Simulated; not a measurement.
Run, WBr₂

The input, for the program (plane waves, PAW):

```yaml
crystal:
  lattice:
    - [6.54441181, 0.0, 0.0]
    - [0.0, 6.54441181, 0.0]
    - [0.0, 0.0, 3.73004493]
  atoms:
    - { symbol: W, position: [0.0, 0.0, 0.0] }
    - { symbol: W, position: [0.5, 0.5, 0.5] }
    - { symbol: Br, position: [0.3, 0.3, 0.0] }
    - { symbol: Br, position: [0.2, 0.8, 0.5] }
    - { symbol: Br, position: [0.7, 0.7, 0.0] }
    - { symbol: Br, position: [0.8, 0.2, 0.5] }
  symmetry: { tolerance: 0.0003 }
kpoints:
  mp_grid: { grid: [4, 4, 7], shift: [0, 0, 0] }
  band_path:
    path:
      - [0.0, 0.0, 0.0]
      - [0.0, 0.5, 0.0]
      - [0.5, 0.5, 0.0]
      - [0.0, 0.0, 0.0]
      - [0.0, 0.0, 0.5]
      - [0.0, 0.5, 0.5]
      - [0.5, 0.5, 0.5]
      - [0.0, 0.0, 0.5]
      - [0.0, 0.5, 0.0]
      - [0.0, 0.5, 0.5]
      - [0.5, 0.5, 0.0]
    npoints: 6
magnetization:
  spin_polarized: false
scf:
  occupations: { method: methfessel_paxton, width: 0.2249 }
  lower_state_search: "off"
  max_iter: 200
hamiltonian:
  pseudopotentials: { kind: paw }
  xc: r2scan
basis:
  ecutwfc: 500
  fft_grid_basis: typed
output:
  forces: true
  stress: true
  eigenvalues: true
  bader: true
  populations: true
  elf: true
  write_potential: true
  volumetric_format: npy
  dos:
    e_range: [-12, 8]
    de: 0.05
    projected: { site_lists: { Br: [Br], W: [W] } }
checkpoint:
  read: saved_state
```

The run starts from an earlier solution of this cell. 

Output (shortened):

```
Pseudopotentials: kind: paw
Pseudopotential: W, paw, valence charge 14, recommended cutoff 500 eV (meta_gga), W.paw
Pseudopotential: Br, paw, valence charge 7, recommended cutoff 500 eV (meta_gga), Br.paw
Functional definition: r2SCAN
  exchange = r2scan_x(k0 = k0, k1 = k1, a1 = a1)
  correlation = r2scan_c
Crystal: 6 atoms, lattice volume = 159.755 Å³
Basis set: ecut = 500 eV, 4073 PW (Γ), exchange–correlation on 192×192×120 points (64 copies of the dense FFT grid, shifted against one another)
Bands: 34, of which v1, the nominal top of the filled ones, is band 28 counted from 1 (27 counted from 0)
Symmetry: 16 space group operations
Space group: P42/mnm (ITA 136), of the structure as read, at distance tolerance 1.6e-3 Å
k-points: 24 of 112
Initial density: read from a saved state, or passed on in memory by an earlier SCF of this step, an earlier step, the calling program or the single point that the run made first
Functional: x = r2scan, c = r2scan; τ floored in thin density (d = 2e-4 eV/Å³)
SCF iter   1: F=—  Δρ=3.08e-3  dr2=8.67e-3  dr2_τ=1.59e-3
SCF iter   2: F=—  S|Δr|=    0.00e0  Δρ=1.17e-3  dr2=1.80e-3  dr2_τ=1.73e-4
SCF iter   3: F=—  S|Δr|=    0.00e0  Δρ=3.78e-4  dr2=1.75e-4  dr2_τ=1.20e-5
SCF iter   4: F=—  S|Δr|=    0.00e0  Δρ=1.03e-4  dr2=1.00e-5  dr2_τ=6.25e-7
SCF iter   5: F=—  S|Δr|=    0.00e0  Δρ=2.61e-5  dr2=1.33e-6  dr2_τ=3.52e-8
SCF iter   6: F=—  S|Δr|=    0.00e0  Δρ=7.93e-6  dr2=1.26e-7  dr2_τ=9.38e-9
SCF iter   7: F=-31962.7090 eV  S|Δr|=    0.00e0  Δρ=3.53e-6  dr2=2.71e-8  dr2_τ=6.72e-10
Free energy (F): -31962.7090 eV
Harris-Foulkes:  -31962.7090 eV  (|F-HF|=1.68e-8)
Internal energy: -31962.7140 eV  (E = F + TS)
E sigma→0 (E₀):  -31962.7103 eV
Entropy (-TS):   0.0049 eV (0.824 meV/atom)
Fermi energy:    8.3179 eV
--- Stress (GPa, compression-positive) ---
       -8.0431       0.0000       0.0000
        0.0000      -8.0431       0.0000
        0.0000       0.0000      -7.3420
  P = ⅓ Tr σ = -7.8094 GPa (-78.094 kbar)
--- Löwdin populations: 6 sites ---
  site symbol       q [e]
     0      W     13.7238
     1      W     13.7238
     2     Br      7.0537
     3     Br      7.0537
     4     Br      7.0537
     5     Br      7.0537
  spilling = 0.0060 (of n_electrons = 56.0000)
--- Bader charges: 6 sites ---
  site symbol  charge [e]  shift [e]
     0      W      1.1593     0.0042
     1      W      1.1593     0.0042
     2     Br     -0.5797     0.0021
     3     Br     -0.5797     0.0021
     4     Br     -0.5797     0.0021
     5     Br     -0.5796     0.0021
```

Origin: a known structure type with other elements, at an estimated volume, so it need not be a known compound. Caveats: many states at the Fermi level without spin polarisation, so a magnetic state may lie lower; wide smearing.

Timing: the run behind this (6 atoms in its input) needed 89 s of wall time on one thread (processor not recorded). The program was a development build.
